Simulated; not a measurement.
Crystals of one structure type (zinc blende) and one family of elements, relaxed and computed with r²SCAN (plane waves, PAW).

```tsv
crystal	K_Hill (GPa)	G_Hill (GPa)
GaSb	53.4	?
InAs	57.8	28.7
InP	68.4	34.3
GaAs	72.5	47.9
BP	169	174
GaN	196	113
BN	391	404
```

Problem. Fit a straight line to ln G against ln K and predict the withheld value.

Solution. Least squares on the 6 shown rows: ln G = 1.34 × ln K + (-2.022), with a scatter of 20 %. For GaSb this gives 27.3. The run itself gave 34.8, which is above the line by somewhat more than the scatter.

All cells were relaxed under the symmetry of their starts (and spin orders); stability against distortions was not tested throughout. Scalar-relativistic: spin–orbit coupling is off unless named, which matters more the heavier the elements.

Potentials: the earlier of the program's two PAW sets.
